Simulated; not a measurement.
CdSe with hydrogen replacing Se: gradients before and after relaxing the atoms

Start: a supercell of CdSe (wurtzite type, P6_3mc) built from an entry of the Crystallography Open Database (COD) (the entry's cell lengths or inner coordinates differ somewhat from later room-temperature determinations), with all atoms left at the host's positions.

Space group P3m1 (No. 156); a = 8.6000, c = 14.0400 Å, γ = 120.00°.

```csv
site,Wyckoff,site symmetry,x,y,z
Cd1,1a,3m.,0.0000,0.0000,0.0000
Cd2,1a,3m.,0.0000,0.0000,0.5000
Cd3,3d,.m.,0.0000,0.5000,0.0000
Cd4,3d,.m.,0.0000,0.5000,0.5000
Cd9,3d,.m.,0.1667,0.8333,0.2500
Cd10,3d,.m.,0.1667,0.8333,0.7500
Cd15,1c,3m.,0.6667,0.3333,0.2500
Cd16,1c,3m.,0.6667,0.3333,0.7500
H,1a,3m.,0.0000,0.0000,0.1925
Se18,1a,3m.,0.0000,0.0000,0.6925
Se19,3d,.m.,0.0000,0.5000,0.1925
Se20,3d,.m.,0.0000,0.5000,0.6925
Se25,3d,.m.,0.1667,0.8333,0.4425
Se26,3d,.m.,0.1667,0.8333,0.9425
Se31,1c,3m.,0.6667,0.3333,0.4425
Se32,1c,3m.,0.6667,0.3333,0.9425
```

One atom of each set is listed.

The numbers come from a DFT calculation (PBE, plane waves and PAW, scalar-relativistic, 420 eV cutoff, Γ-centred 3×3×2 k-points, Fermi–Dirac smearing 0.01 eV, cell charge +1).

The largest force at the start is 0.59 eV/Å. Relaxing the ions at fixed cell moves them by 0.164 Å at most (atom 32, Se) and 0.093 Å rms.

```
site  moved (Å)                       first shell before                        first shell after  V_zz before (10²¹ V/m²)  η before
 Cd1      0.145       3 Se at 2.61 Å; also 1 H at 2.70 Å       3 Se at 2.61 Å; also 1 H at 2.61 Å                    16.25      0.00
 Cd2      0.106                      4 Se at 2.61–2.70 Å                      4 Se at 2.62–2.64 Å                     2.44      0.00
 Cd3      0.068                      4 Se at 2.61–2.70 Å                      4 Se at 2.61–2.64 Å                     3.80      0.11
 Cd4      0.046                      4 Se at 2.61–2.70 Å                      4 Se at 2.64–2.65 Å                     2.37      0.25
 Cd9      0.101  3 Se at 2.61–2.70 Å; also 1 H at 2.61 Å  3 Se at 2.63–2.66 Å; also 1 H at 2.50 Å                    12.66      0.18
Cd10      0.101                      4 Se at 2.61–2.70 Å                      4 Se at 2.63–2.68 Å                     4.23      0.01
Cd15      0.142                      4 Se at 2.61–2.70 Å                      4 Se at 2.61–2.65 Å                     1.93      0.00
Cd16      0.135                      4 Se at 2.61–2.70 Å                      4 Se at 2.63–2.67 Å                     3.29      0.00
   H      0.053                      4 Cd at 2.61–2.70 Å                      4 Cd at 2.50–2.61 Å                   -0.005      0.00
Se18      0.020                      4 Cd at 2.61–2.70 Å                      4 Cd at 2.62–2.63 Å                    -0.46      0.00
Se19      0.049                      4 Cd at 2.61–2.70 Å                      4 Cd at 2.64–2.66 Å                     8.70      0.50
Se20      0.071                      4 Cd at 2.61–2.70 Å                      4 Cd at 2.63–2.65 Å                    -0.15      0.60
Se25      0.134                      4 Cd at 2.61–2.70 Å                      4 Cd at 2.63–2.65 Å                     4.77      0.00
Se31      0.049                      4 Cd at 2.61–2.70 Å                      4 Cd at 2.61–2.64 Å                    -0.66      0.00
Se32      0.164                      4 Cd at 2.61–2.70 Å                      4 Cd at 2.61–2.67 Å                    -1.79      0.00
```

(1) How do the gradients change?

## Answers

(1) 

| site | V_zz after | η after | change of V_zz |
| --- | --- | --- | --- |
| Cd1 | 15.04 | 0.00 | -1.21 |
| Cd2 | -2.34 | 0.00 | -4.78 |
| Cd3 | -2.16 | 0.82 | – |
| Cd4 | 0.13 | 0.74 | – |
| Cd9 | 11.27 | 0.15 | -1.39 |
| Cd10 | 1.49 | 0.88 | -2.74 |
| Cd15 | -2.96 | 0.00 | -4.89 |
| Cd16 | 3.55 | 0.00 | +0.26 |
| H | -0.024 | 0.00 | -0.02 |
| Se18 | 2.74 | 0.00 | +3.20 |
| Se19 | 9.63 | 0.09 | +0.93 |
| Se20 | 2.30 | 0.03 | – |
| Se25 | 6.95 | 0.09 | +2.18 |
| Se31 | 0.98 | 0.00 | +1.64 |
| Se32 | -0.29 | 0.00 | +1.50 |

The largest change of V_zz along a kept axis is on Cd15, from 1.93 to -2.96. Small gradients that grow severalfold: Se18 (-0.46 to 2.74), Se20 (-0.15 to 2.30). In per cent, |V_zz| changes by -65 to +8 on Cd, -84 to +46 on Se (all sites that start above 0.5, bar those whose gradient vanishes or changes sign or whose main axis turns by over 40°). Where |V_zz| stays above 0.1 and the axes keep their order, η moves most on Cd10, from 0.01 to 0.88. On Cd9 V_xx and V_yy change places (or their axes turn by over 50°), so the two values of η hide a larger change. V_zz changes sign on Cd2 (same axis), Cd15 (same axis), Se31 (same axis), Se18 (same axis). On Cd3, Cd4, Se20 the largest principal value lies along another axis in the second run, so the two V_zz can't be compared directly. The table leaves out 1 of the 16 sites, with |V_zz| up to 6.56; their tensors move by 2.65 at most along any direction. The statements above cover all sites. The host's own positions weren't relaxed first, so part of the change far from the defect can be the host's relaxation.

The defect repeats with the cell of 32 atoms, so it feels its images: sites between two images don't show the values beside a lone defect, and zeros or small values of η there can come from the images' arrangement. Cd and Se carry a gradient in the pure host already, so the values there aren't the defect's effect alone. A uniform background compensates the cell's charge. Without spin–orbit coupling (the program notes it for Cd) the gradients can shift by some per cent, and by up to a factor of two, as the program warns. With a gap of 0.9 eV on this mesh, small gradients can still move by 0.1 × 10²¹ V/m² or more as the k-mesh gets denser.
Before: The neighbours have not yet relaxed around the defect (largest force 0.59 eV/Å), so a real crystal will differ.
After: The relaxation keeps the site symmetry 3m of the start, so the impurity can move only along its axis; a start off the site could end lower.

Timing: of two timed runs behind this (inputs of 32 atoms), the shorter took 53 s of wall time and the longer 3.2 min, on 4 threads of Intel Xeon at 2.6 GHz (Ice Lake). Launch command: `dft run input.yaml --threads 4 --pin off --max-ram 8192MiB --backend cpu --events-out ev --progress --plain --runs-dir out`. The machines were shared with other jobs. The program was a development build.
